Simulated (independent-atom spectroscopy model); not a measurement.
X-ray reflectivity of In₂O₃ / Si

Calculated: specular X-ray reflectivity by Parratt recursion with Névot-Croce roughness and Henke factors; no beam divergence or background; θ is the grazing angle of incidence, not 2θ. Photon energy 8047.8 eV; layers from the top.

```
layer  density (g/cm³)  thickness (nm)  roughness of its top (nm)
In₂O₃             6.59            3.11                       0.45
   Si             2.33       substrate                       0.27
```

(θ (°), log₁₀ R): (0.100, -0.02), (0.150, -0.04), (0.200, -0.07), (0.250, -0.50), (0.300, -0.79), (0.350, -0.99), (0.400, -1.15), (0.450, -1.30), (0.500, -1.44), (0.550, -1.58), (0.600, -1.70), (0.650, -1.83), (0.700, -1.96), (0.750, -2.09), (0.800, -2.22), (0.850, -2.35), (0.900, -2.49), (0.950, -2.64), (1.000, -2.79), (1.050, -2.95), (1.100, -3.13), (1.150, -3.32), (1.200, -3.53), (1.250, -3.77), (1.300, -4.04), (1.350, -4.38), (1.400, -4.79), (1.450, -5.26), (1.500, -5.34), (1.550, -5.03), (1.600, -4.78), (1.650, -4.61), (1.700, -4.49), (1.750, -4.42), (1.800, -4.37), (1.850, -4.35), (1.900, -4.35), (1.950, -4.36), (2.000, -4.38), (2.050, -4.42)

The reflectivity stays below one half from 0.25° on. Away from its ends the grid shows 1 minimum deeper than 0.02 in log₁₀ R, and log₁₀ R is -4.4 at 2.05°.
